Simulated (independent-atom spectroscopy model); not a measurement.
X-ray reflectivity of Ir / TaN / InP

Calculated: specular X-ray reflectivity by Parratt recursion with Névot-Croce roughness and Henke factors; no beam divergence or background; θ is the grazing angle of incidence, not 2θ. Photon energy 6930.3 eV; layers from the top.

```
layer  density (g/cm³)  thickness (nm)  roughness of its top (nm)
   Ir            22.16            7.28                       0.71
  TaN             13.9            31.1                       0.59
  InP             4.81       substrate                       0.77
```

(θ (°), log₁₀ R): (0.080, -0.01), (0.110, -0.02), (0.140, -0.02), (0.170, -0.03), (0.200, -0.03), (0.230, -0.04), (0.260, -0.04), (0.290, -0.05), (0.320, -0.06), (0.350, -0.07), (0.380, -0.07), (0.410, -0.08), (0.440, -0.09), (0.470, -0.10), (0.500, -0.12), (0.530, -0.14), (0.560, -0.17), (0.590, -0.21), (0.620, -0.27), (0.650, -0.32), (0.680, -0.40), (0.710, -0.50), (0.740, -0.57), (0.770, -0.73), (0.800, -0.90), (0.830, -1.00), (0.860, -1.22), (0.890, -1.55), (0.920, -1.67), (0.950, -1.82), (0.980, -2.24), (1.010, -2.24), (1.040, -2.06), (1.070, -2.19), (1.100, -2.27), (1.130, -2.07), (1.160, -2.02), (1.190, -2.17), (1.220, -2.27), (1.250, -2.19)

The reflectivity stays below one half from 0.65° on. Away from its ends the grid shows 3 minima deeper than 0.02 in log₁₀ R, and log₁₀ R is -2.2 at 1.25°.
